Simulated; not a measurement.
Values for one crystal, relaxed and computed with PBEsol (plane waves, PAW); other levels are named.

```yaml
volume_per_atom: 18.69 Å³
electronic_character: metallic (no gap)
Density of states at the Fermi level: 0.15 states/eV per atom (mean over ±0.08 eV)
zone_centre_stability: no imaginary mode at Γ
Formation energy from the elements (no fitted shifts): 35 kJ/mol of atoms
Bulk modulus (Birch–Murnaghan fit): 80.6 GPa
highest_zone_centre_frequency: 575 cm^-1
```

Task: Which of these materials gives this?
A. Co2Si, P4/nmm (Co on 2a, Co on 2c, Si on 2c)
B. SiC, CsCl type
C. Si2BSb, R3m (B on 3a, Sb on 3a, Si on 3a, Si on 3a)
D. Sb2W, Cmc2_1 (W on 4a, Sb on 4a, Sb on 4a)

Result: C, Si2BSb, R3m (B on 3a, Sb on 3a, Si on 3a, Si on 3a)

The start of the workflow was typed in or built on a structure type; neither database checked (COD, Materials Project) lists it. Whether it is the stable phase at ambient conditions was not checked. The cell was relaxed with PBEsol under the symmetry of its start. The volume moved by 18 % from the start of the relaxation. Its formation energy is positive at this level, so the cell may be metastable or incomplete. As this level gives no gap, phonon frequencies hold no LO–TO term and depend on the k-mesh and smearing (Fermi–Dirac, 0.1 eV here). The references are the lowest solids computed at this level, not always the standard phases. Spin–orbit coupling is left out wherever it is not named.

Potentials: the earlier of the program's two PAW sets. The files were generated under PBE; for other functionals the program regenerates the frozen cores, and for LDA and PBEsol the local potential too.
